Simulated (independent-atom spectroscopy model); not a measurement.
**ZrGe: photoelectron survey**

Material: ZrGe, density 7.235 g/cm³ (from a DFT-relaxed cell). Simulated without chemical shifts from Dirac-Slater cross sections, dipole angular factors and TPP-2M paths; analyser transmission is flat. The TPP-2M gap parameter is set to 0, which shortens the paths if the solid is an insulator. At this photon energy non-dipole terms are ignored and TPP-2M is extrapolated. Listed are full shells bound by more than 14 eV, with kinetic energy above 150 eV and area above 1 % of the strongest (a doublet is listed only if both partners pass the cuts on binding and kinetic energy, and then whole if its stronger partner passes 1 %); Auger lines and the 2s levels of N, O and F are left out, and shallow levels are bands in real solids.

Conditions: photon energy 9251.7 eV, 45° between source and analyser.

Peaks as binding energy (eV) (assignment, relative intensity): 27.1 (Zr 4p3/2, 2.6), 28.5 (Zr 4p1/2, 1.5), 50.6 (Zr 4s, 3.3), 120.8 (Ge 3p3/2, 5.8), 124.9 (Ge 3p1/2, 3.2), 178.8 (Zr 3d5/2, 2.4), 180.1 (Ge 3s, 9.2), 181.1 (Zr 3d3/2, 1.7), 329.8 (Zr 3p3/2, 18.6), 343.5 (Zr 3p1/2, 10.5), 430.3 (Zr 3s, 19.4), 1217.0 (Ge 2p3/2, 38.6), 1248.1 (Ge 2p1/2, 21.3), 1414.6 (Ge 2s, 53.7), 2223.0 (Zr 2p3/2, 100.0), 2307.0 (Zr 2p1/2, 56.4), 2532.0 (Zr 2s, 88.9).

Q: How do the shares of the listed intensity compare with the atomic fractions?

A: Zr: 69.8 % of the intensity, 50.0 % of the atoms; Ge: 30.2 % of the intensity, 50.0 % of the atoms. Subshell cross sections and mean free paths differ from peak to peak.
